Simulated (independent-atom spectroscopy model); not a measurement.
Model calculation of the angle-resolved photoelectron peak ratio of a uniform film on a substrate, with effective attenuation lengths from TPP-2M inelastic mean free paths (nominal band gaps) corrected for elastic scattering by the single-scattering albedo, Dirac-Hartree-Slater cross sections, magic-angle geometry in the dipole approximation. Angles are from the surface normal. Film Nb (8.47 g/cm³) on GaAs (5.32 g/cm³), photon energy 1486.7 eV, peaks Nb 3p3/2 (film) and Ga 2p3/2 (substrate).

Attenuation lengths: 1.58 nm for the film peak in the film, 0.667 nm for the substrate peak in the film and 0.826 nm in the substrate.

Problem. The model is R = R∞·[1 − exp(−d/(L_f cos θ))]/exp(−d/(L_s cos θ)), with L_f and L_s the lengths of the film and substrate peaks in the film, and R∞ = 1.243 the ratio of the two bulk signals. How thick is the film?

```
emission angle (°)  film/substrate ratio
                 0                  25.3
                10                  26.8
                20                  32.2
                30                  44.9
                40                  77.3
                45                   114
                50                   187
```

Solution. d = 2.2 nm. At normal emission 1 − exp(−d/L_f) = 0.751 and exp(−d/L_s) = 0.0369, which gives R ≈ 25.3.
